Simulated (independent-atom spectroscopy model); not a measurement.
Simulated survey. Each area is atoms × Dirac-Hartree-Slater cross section × dipole angular factor (unpolarised light) × TPP-2M mean free path, with flat transmission and tabulated elemental binding energies, so there are no chemical shifts. The TPP-2M gap parameter is set to 0, which shortens the paths if the solid is an insulator. Listed are full shells bound by more than 14 eV, with kinetic energy above 150 eV and area above 1 % of the strongest (a doublet is listed only if both partners pass the cuts on binding and kinetic energy, and then whole if its stronger partner passes 1 %); Auger lines and the 2s levels of N, O and F are left out, and shallow levels are bands in real solids. Conditions: photon energy 1486.7 eV, 90° between source and analyser; density 4.075 g/cm³.

**Question.** Every element of the compound shows at least one peak. Which elements are present, and in what ratio?

| binding energy (eV) | relative intensity |
| --- | --- |
| 20.1 | 4.3 |
| 21.6 | 2.2 |
| 38.9 | 2.6 |
| 42.2 | 9.3 |
| 74.1 | 5.2 |
| 134.2 | 21.4 |
| 136.0 | 14.8 |
| 270.0 | 31.9 |
| 280.3 | 16.3 |
| 358.7 | 13.9 |
| 574.1 | 43.0 |
| 583.8 | 22.0 |
| 685.4 | 100.0 |
| 696.0 | 22.3 |

In this model the signal per atom, relative to the largest, is 0.742 for the peak at 270.0, 1.00 for the peak at 574.1, 0.582 for the peak at 685.4.

**Answer.** SrCrF₄. Assignments: 20.1 Sr 4p3/2, 21.6 Sr 4p1/2, 38.9 Sr 4s, 42.2 Cr 3p, 74.1 Cr 3s, 134.2 Sr 3d5/2, 136.0 Sr 3d3/2, 270.0 Sr 3p3/2, 280.3 Sr 3p1/2, 358.7 Sr 3s, 574.1 Cr 2p3/2, 583.8 Cr 2p1/2, 685.4 F 1s, 696.0 Cr 2s. Intensity over signal per atom gives Sr 31.9/0.742 ≈ 43, Cr 43.0/1.00 ≈ 43, F 100.0/0.582 ≈ 170, in the ratio 1 : 1 : 4.
